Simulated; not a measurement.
Polymorphs of ZnS, each relaxed with DFT-PBE with PAW potentials:

A: NiAs type (P6_3/mmc)
a = b = 3.624 Å, c = 5.915 Å, α = β = 90.00°, γ = 120.00°

| atom | site | symmetry | x | y | z |
|---|---|---|---|---|---|
| Zn | 2a | -3m. | 0.0000 | 0.0000 | 0.0000 |
| S | 2c | -6m2 | 0.3333 | 0.6667 | 0.2500 |

B: P4_2/mnm
a = b = 6.6300 Å, c = 3.8616 Å, α = β = γ = 90.00°

```json
[
 {"atom": "Zn", "site": "4g", "symmetry": "m.2m", "x": "0.1752", "y": "0.1752", "z": "0.5000"},
 {"atom": "S", "site": "4f", "symmetry": "m.2m", "x": "0.3143", "y": "0.3143", "z": "0.0000"}
]
```

C: wurtzite (P6_3mc)
a = 3.8453 Å, b = 3.8453 Å, c = 6.3052 Å, α = 90.00°, β = 90.00°, γ = 120.00°

| atom | site | symmetry | x | y | z |
|---|---|---|---|---|---|
| Zn | 2b | 3m. | 0.3333 | 0.6667 | 0.0002 |
| S | 2b | 3m. | 0.3333 | 0.6667 | 0.3748 |

Order them by energy per atom at 0 K (lowest first) at the level PBE.

C (+0 meV/atom), B (+38 meV/atom), A (+338 meV/atom)

Give each one's gap.

A 0.40 eV; B 2.17 eV; C 2.07 eV.

Typed or built starts, not in the databases checked: A; B. None of the three is the stable ambient phase, which is zinc blende (not listed here); wurtzite (C) is the high-temperature form. All cells were relaxed under the symmetry of their starts (and spin orders); stability against distortions was not tested throughout.

Energies hold the estimated change up to a 700 eV cutoff; steps of a few meV lie near the error of the meshes.

Potentials: the earlier of the program's two PAW sets.
